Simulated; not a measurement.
SiB2Mo2 in space group Cmmm (No. 65; Si on 2a, Mo on 4j, B on 4i) at seven volumes, DFT-PBEsol with PAW potentials, shape and atoms relaxed at each. One row is withheld.

```
V (Å³/atom)  P (GPa)
-----------  -------
9.563          31.64
9.879          19.23
10.194          8.72
10.509          0.00
10.825             ?
11.140        -13.93
11.455        -19.34
```

**Question.** Fit the shown pressures and predict the withheld one.

**Answer.** Third-order Birch–Murnaghan: P = (3/2)B₀(x^(7/2) − x^(5/2))[1 + (3/4)(B′ − 4)(x − 1)] with x = (V₀/V)^(2/3). Least squares on the six rows gives V₀ = 10.507 Å³/atom, B₀ = 271.6 GPa, B′ = 4.51. At V = 10.825, x = 0.9803 and P = -7.57 GPa. The run itself gave -7.57 GPa.

The start of the workflow was typed in or built on a structure type; neither database checked (COD, Materials Project) lists it. Its standing as an ambient phase is unchecked. The cell was relaxed with PBEsol under the symmetry of its start; its stability against distortions is not shown here. No spin polarisation was allowed.

Potentials: the earlier of the program's two PAW sets. The files were generated under PBE; for other functionals the program regenerates the frozen cores, and for LDA and PBEsol the local potential too.
